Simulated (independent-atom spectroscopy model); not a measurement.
Electron-excited X-ray lines of LiZn₁₃

Material: LiZn₁₃, density 6.534 g/cm³ (from a DFT-relaxed cell). Calculated thin-foil intensities (RBEB ionisation, xraylib yields and rates) for an ideal detector. Only a fixed set of main lines is modelled (Kα, Kβ; from Sc Lℓ, Lη, Lα, Lβ1-4,6,15, Lγ1-3; from Gd Mα and Mβ, which are rough), and Siegbahn partners within 80 eV are merged at their weighted mean. Lines under 0.5 % are left out.

Conditions: 60 keV beam, spectrum up to 40 keV.

```csv
energy (keV),assignment,relative intensity
0.884,Zn Lℓ,5.6
0.907,Zn Lη,2.0
1.012,"Zn Lα1,2",100.0
1.035,Zn Lβ1,38.9
1.107,"Zn Lβ3,4",5.2
8.631,"Zn Kα1,2",68.0
9.572,"Zn Kβ1,3",9.3
```

No peak is listed for Li: its lines are not excited, lie outside the range or fall under the cut.
